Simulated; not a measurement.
A run. Input:

Input:
```yaml
crystal:
  lattice:
    - [0.0, 2.7535047596, 2.7535047596]
    - [2.7535047596, 0.0, 2.7535047596]
    - [2.7535047596, 2.7535047596, 0.0]
  atoms:
    - { symbol: Al, position: [0.0, 0.0, 0.0] }
    - { symbol: P, position: [0.75, 0.75, 0.75] }
kpoints:
  mp_grid: { grid: [9, 9, 9] }
basis: { xc_grid: 2 }
hamiltonian:
  xc: pbe
  pseudopotentials: { paw: { folder: ./paw }, kind: paw }
scf:
  occupations: { method: gaussian, width: 0.01 }
relax:
  f_tol: 0.01
  max_steps: 60
  cell: { stress_tol: 0.008 }
output: { eigenvalues: true }
```

Output (shortened):

```
Pseudopotential: Al, paw, valence charge 3
Pseudopotential: P, paw, valence charge 5
Functional definition: PBE
Crystal: 2 atoms, lattice volume = 41.753 Å³
Basis set: ecut = 420 eV, 869 PW (Γ), exchange–correlation on 54×54×54 points (8 copies of the dense FFT grid, shifted against one another)
Bands: 8, of which v1, the nominal top of the filled ones, is band 4 counted from 1 (3 counted from 0)
Symmetry: 24 space group operations
Space group: F-43m (ITA 216), of the structure as read, at distance tolerance 3.5e-5 Å
k-points: 35 of 729 (time reversal used)
SCF iter   1: F=—  HF=-1294.710475 eV  |F-HF|=—  |Δ(HF+E_count)|=         —  Δρ=4.35e-2  dr2=1.04e0  ethr=3.10e-3  ⟨swp⟩=6.4  Hψ=2765  notcnv=0
preconditioner: auto → none
SCF iter   2: F=—  HF=-1294.460289 eV  |F-HF|=—  |Δ(HF+E_count)|=   2.50e-1  Δρ=1.85e-2  dr2=1.02e-1  ethr=3.10e-3  ⟨swp⟩=3.3  Hψ=882  notcnv=0
SCF iter   3: F=—  HF=-1294.446681 eV  |F-HF|=—  |Δ(HF+E_count)|=   1.36e-2  Δρ=6.39e-3  dr2=1.38e-2  ethr=1.27e-3  ⟨swp⟩=2.0  Hψ=408  notcnv=0
SCF iter   4: F=—  HF=-1294.445478 eV  |F-HF|=—  |Δ(HF+E_count)|=   1.20e-3  Δρ=4.76e-4  dr2=8.45e-5  ethr=1.73e-4  ⟨swp⟩=3.0  Hψ=508  notcnv=0
SCF iter   5: F=—  HF=-1294.445545 eV  |F-HF|=—  |Δ(HF+E_count)|=   6.69e-5  Δρ=7.11e-5  dr2=1.59e-6  ethr=1.06e-6  ⟨swp⟩=2.1  Hψ=535  notcnv=0
SCF iter   6: F=-1294.445546 eV  HF=-1294.445546 eV  |F-HF|=5.64e-9  |Δ(HF+E_count)|=   9.25e-7  Δρ=1.30e-5  dr2=6.11e-8  ethr=1.25e-9  ⟨swp⟩=7.9  Hψ=1838  notcnv=0
SCF 1 converged in 6 iterations: F = -1294.445546 eV  dr2 = 6.11e-8
relax step   1: F+E_penalty+E_count = -1294.44554577 eV  Δ(F+E_penalty+E_count) = +0.000e0 eV  max|allowed force component| = 1.480e-16 eV/Å  Δτ_max = 0.0000 Å  P = +0.014 GPa  Ω = 41.753 Å³  (6 SCF iters, dr2 threshold 1.00e-7 eV, accepted)
Crystal: 2 atoms, lattice volume = 41.758 Å³
iter 1 solved again at ethr=7.65e-10 eV; its pass at ethr=3.10e-3 eV (dr2=6.12e-8 eV) is discarded
SCF iter   1: F=—  HF=-1294.445525 eV  |F-HF|=—  |Δ(HF+E_count)|=         —  Δρ=1.54e-5  dr2=6.58e-8  ethr=7.65e-10  ⟨swp⟩=2.1  Hψ=2622  notcnv=0
preconditioner: auto → none
SCF iter   2: F=—  HF=-1294.445546 eV  |F-HF|=—  |Δ(HF+E_count)|=   2.10e-5  Δρ=6.73e-6  dr2=1.10e-8  ethr=7.65e-10  ⟨swp⟩=2.1  Hψ=390  notcnv=0
SCF iter   3: F=-1294.445546 eV  HF=-1294.445546 eV  |F-HF|=6.80e-11  |Δ(HF+E_count)|=  7.91e-10  Δρ=6.76e-7  dr2=1.89e-10  ethr=5.73e-12  ⟨swp⟩=4.0  Hψ=1195  notcnv=0
SCF 2 converged in 3 iterations: F = -1294.445546 eV  dr2 = 1.89e-10
relax step   2: F+E_penalty+E_count = -1294.44554561 eV  Δ(F+E_penalty+E_count) = +1.567e-7 eV  max|allowed force component| = 1.966e-17 eV/Å  Δτ_max = 0.0000 Å  P = +0.003 GPa  Ω = 41.758 Å³  energy of the carried Pulay correction = -4.338e-7 eV  (3 SCF …
Crystal: 2 atoms, lattice volume = 41.758 Å³
iter 1 solved again at ethr=4.60e-7 eV; its pass at ethr=3.10e-3 eV (dr2=3.68e-5 eV) is discarded
SCF iter   1: F=—  HF=-1294.445525 eV  |F-HF|=—  |Δ(HF+E_count)|=         —  Δρ=2.16e-6  dr2=1.22e-9  ethr=4.60e-7  ⟨swp⟩=3.3  Hψ=3731  notcnv=0
preconditioner: auto → none
SCF iter   2: F=—  HF=-1294.445546 eV  |F-HF|=—  |Δ(HF+E_count)|=   2.08e-5  Δρ=7.82e-7  dr2=3.26e-10  ethr=1.52e-11  ⟨swp⟩=4.0  Hψ=607  notcnv=0
SCF iter   3: F=—  HF=-1294.445546 eV  |F-HF|=—  |Δ(HF+E_count)|=  4.80e-11  Δρ=4.23e-7  dr2=7.23e-11  ethr=4.08e-12  ⟨swp⟩=2.0  Hψ=381  notcnv=0
SCF iter   4: F=—  HF=-1294.445546 eV  |F-HF|=—  |Δ(HF+E_count)|=  1.64e-11  Δρ=8.99e-8  dr2=4.19e-12  ethr=9.03e-13 (applied; sched 1.00e-12)  ⟨swp⟩=2.0  Hψ=420  notcnv=0
SCF iter   5: F=-1294.445546 eV  HF=-1294.445546 eV  |F-HF|=0.00e0  |Δ(HF+E_count)|=  2.27e-12  Δρ=1.91e-8  dr2=9.30e-14  ethr=1.00e-12  ⟨swp⟩=4.4  Hψ=1446  notcnv=0
SCF 3 converged in 5 iterations: F = -1294.445546 eV  dr2 = 9.30e-14
relax step   3: F+E_penalty+E_count = -1294.44554561 eV  Δ(F+E_penalty+E_count) = -5.707e-11 eV  max|allowed force component| = 3.354e-17 eV/Å  Δτ_max = 0.0000 Å  P = +0.003 GPa  Ω = 41.758 Å³  stress off target by 2.99e-3 GPa  SCF on the basis re-selected at …
basis re-selected at this cell: Δ(F+E_penalty+E_count) = -5.707e-11 eV, ΔP = +0.000 GPa vs the last step
the relaxation is at rest under the 24 symmetry operations that the run kept from its start: a minimum is not shown …
SCF converged after 5 iterations
Stability not checked: this state was not tested for a lower state beside it, because too few of the mixer's solves of this state at the end of the SCF gave a …
Free energy (F): -1294.445546 eV
Harris-Foulkes:  -1294.445546 eV  (|F-HF|=0.00e0)
Internal energy: -1294.445546 eV  (E = F + TS)
E sigma→0 (E₀):  -1294.445546 eV
Fermi energy:    5.639857 eV
--- Per-component energies (eV) ---
  E_band       = 3.268864
  E_kinetic    = 91.402797
  E_local      = -80.297812  (includes V_loc(G=0)·N_el)
  E_nonlocal   = 42.418765
  E_hartree    = 25.557760
  E_xc         = -110.610219
  E_vxc        = -90.152832  (∫ρ·V_xc dr)
  E_paw        = -1027.669916  (= ΣΔE_a)
  E_vpaw       = -11.217571  (= ΣTr[D̂ρ^β])
  E_aug_tail   = -0.000002  (compensation charges beyond the density's cutoff)
  E_ewald      = -235.246917
  E_smearing   =  0.000000  (= −TS)
  E_closure    = 0.000000  (closes the sum)
  Σ components = -1294.445546   (vs F -1294.445546, Δ=0.00e0)
  [band-id]    e_kinetic+e_local+e_nonlocal+2·e_hartree+e_vxc+e_vpaw+e_augmentation_tail = 3.268863   (vs E_band 3.268864, Δ=-1.28e-6)
--- Forces (eV/Å), atoms counted from 1 ---
  atom   1  Al     0.00000000     0.00000000     0.00000000
  atom   2  P      0.00000000     0.00000000     0.00000000
  max |Σ_I F_I| component: 2.78e-17 eV/Å
--- Stress (GPa, compression-positive) ---
        0.002992       0.000000       0.000000
        0.000000       0.002992       0.000000
        0.000000       0.000000       0.002992
  P = ⅓ Tr σ = 0.0030 GPa (0.030 kbar)
--- Band table (eV; the first three rows and the last of 35) ---
  k-point 0: bands = ["-6.5649", "4.7868", "4.7868", "4.7868", "7.8754", "9.3141", "9.3141", "9.3141"]
  k-point 1: bands = ["-6.4325", "3.7770", "4.6703", "4.6703", "8.3356", "9.5399", "9.5399", "9.6368"]
  k-point 2: bands = ["-6.0545", "2.0792", "4.4198", "4.4198", "8.1131", "9.8744", "9.8744", "11.1417"]
  k-point 34: bands = ["-4.3353", "-0.0459", "1.6705", "2.3301", "8.9456", "10.1870", "10.6105", "12.1893"]
--- Relaxed structure (2 steps of the walk, 2 accepted, 1 SCFs on fresh bases) ---
  F+E_penalty+E_count = -1294.44554561 eV   max|allowed force component| = 3.354e-17 eV/Å   (the final SCF, on the basis selected at the relaxed cell)
  cell:  # Å, volume = 41.7582 Å³
    - [0.0, 2.753618464956448, 2.753618464956448]
    - [2.753618464956448, 0.0, 2.753618464956448]
    - [2.753618464956448, 2.753618464956448, 0.0]
  atoms:
    - { symbol: Al, position: [0.0, 0.0, 0.0] }
    - { symbol: P, position: [0.75, 0.75, 0.75] }
```

Cost: very roughly 3 core-seconds on shared cores.

The PBE relaxation kept the symmetry of its start.

Potentials: the earlier of the program's two PAW sets.

The program is a plane-wave DFT code.
